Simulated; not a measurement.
Geometry optimisation: input, command and trajectory.

```yaml
crystal:
  lattice:
    - [3.7055950353, 0.0, 0.0]
    - [-1.8527975177, 3.2091394367, 0.0]
    - [0.0, 0.0, 6.076676389]
  atoms:
    - { symbol: Pb, position: [0.6666666667, 0.3333333333, 0.5] }
    - { symbol: Ca, position: [0.0, 0.0, 0.0] }
basis:
  ecutwfc: 420
kpoints:
  mp_grid: { grid: [15, 15, 8] }
hamiltonian:
  xc: pbe
scf:
  occupations: { method: gaussian, width: 0.1 }
output:
  forces: true
  stress: true
  eigenvalues: true
relax:
  adjacent_minimum: "off"
  f_tol: 0.01
  max_steps: 60
  cell: { stress_tol: 0.1 }
```

```bash
dft run input.yaml --threads 1 --pin off --max-ram 1331MiB --backend cpu --events-out ev --progress --plain --runs-dir out
```

Computed with an electronic-structure code, DFT PBE, scalar-relativistic, plane waves, PAW.

Of 8 frames 8 are shown, positions in Å and forces in eV/Å; the SCF threshold varies from step to step. Steps run on the plane waves of an earlier cell, with a Pulay correction in the pressure. The basis is chosen afresh for the last frame, the zero of the energies, and at times for earlier ones too; energy and pressure step there, also at an unchanged geometry.

```xyz
2
Lattice="3.7056 0.0000 0.0000 -1.8528 3.2091 0.0000 0.0000 0.0000 6.0767" Properties=species:S:1:pos:R:3:forces:R:3 pbc="T T T" step=1 free_energy_over_end_meV_per_atom=175.53 pressure_GPa=-2.44
Pb    1.8528    1.0697    3.0383    0.0000    0.0000    0.0000
Ca    0.0000    0.0000    0.0000    0.0000    0.0000    0.0000
2
Lattice="3.7194 0.0000 0.0000 -1.8597 3.2211 0.0000 0.0000 0.0000 5.7798" Properties=species:S:1:pos:R:3:forces:R:3 pbc="T T T" step=2 free_energy_over_end_meV_per_atom=96.89 pressure_GPa=-1.87
Pb    1.8597    1.0737    2.8899    0.0000    0.0000    0.0000
Ca    0.0000    0.0000    0.0000    0.0000    0.0000    0.0000
2
Lattice="3.7398 0.0000 0.0000 -1.8699 3.2387 0.0000 0.0000 0.0000 5.4809" Properties=species:S:1:pos:R:3:forces:R:3 pbc="T T T" step=3 free_energy_over_end_meV_per_atom=36.72 pressure_GPa=-0.99
Pb    1.8699    1.0796    2.7404    0.0000    0.0000    0.0000
Ca    0.0000    0.0000    0.0000    0.0000    0.0000    0.0000
2
Lattice="3.7700 0.0000 0.0000 -1.8850 3.2649 0.0000 0.0000 0.0000 5.1844" Properties=species:S:1:pos:R:3:forces:R:3 pbc="T T T" step=4 free_energy_over_end_meV_per_atom=4.97 pressure_GPa=0.22
Pb    1.8850    1.0883    2.5922    0.0000    0.0000    0.0000
Ca    0.0000    0.0000    0.0000    0.0000    0.0000    0.0000
2
Lattice="3.8410 0.0000 0.0000 -1.9205 3.3264 0.0000 0.0000 0.0000 5.0051" Properties=species:S:1:pos:R:3:forces:R:3 pbc="T T T" step=5 free_energy_over_end_meV_per_atom=2.70 pressure_GPa=0.48
Pb    1.9205    1.1088    2.5026    0.0000    0.0000    0.0000
Ca    0.0000    0.0000    0.0000    0.0000    0.0000    0.0000
2
Lattice="3.8268 0.0000 0.0000 -1.9134 3.3141 0.0000 0.0000 0.0000 5.1003" Properties=species:S:1:pos:R:3:forces:R:3 pbc="T T T" step=6 free_energy_over_end_meV_per_atom=-0.08 pressure_GPa=-0.05
Pb    1.9134    1.1047    2.5501    0.0000    0.0000    0.0000
Ca    0.0000    0.0000    0.0000    0.0000    0.0000    0.0000
2
Lattice="3.8272 0.0000 0.0000 -1.9136 3.3144 0.0000 0.0000 0.0000 5.0927" Properties=species:S:1:pos:R:3:forces:R:3 pbc="T T T" step=7 free_energy_over_end_meV_per_atom=-0.10 pressure_GPa=0.00
Pb    1.9136    1.1048    2.5463    0.0000    0.0000    0.0000
Ca    0.0000    0.0000    0.0000    0.0000    0.0000    0.0000
2
Lattice="3.8272 0.0000 0.0000 -1.9136 3.3144 0.0000 0.0000 0.0000 5.0927" Properties=species:S:1:pos:R:3:forces:R:3 pbc="T T T" step=8 free_energy_over_end_meV_per_atom=0.00 pressure_GPa=0.00
Pb    1.9136    1.1048    2.5463    0.0000    0.0000    0.0000
Ca    0.0000    0.0000    0.0000    0.0000    0.0000    0.0000
```

Spin–orbit coupling is left out, which can shift energies with elements as heavy as these.

Cost: the PBE cell relaxation behind this (2 atoms in its input) took 48 s on one thread (processor not recorded). The program was a development build.
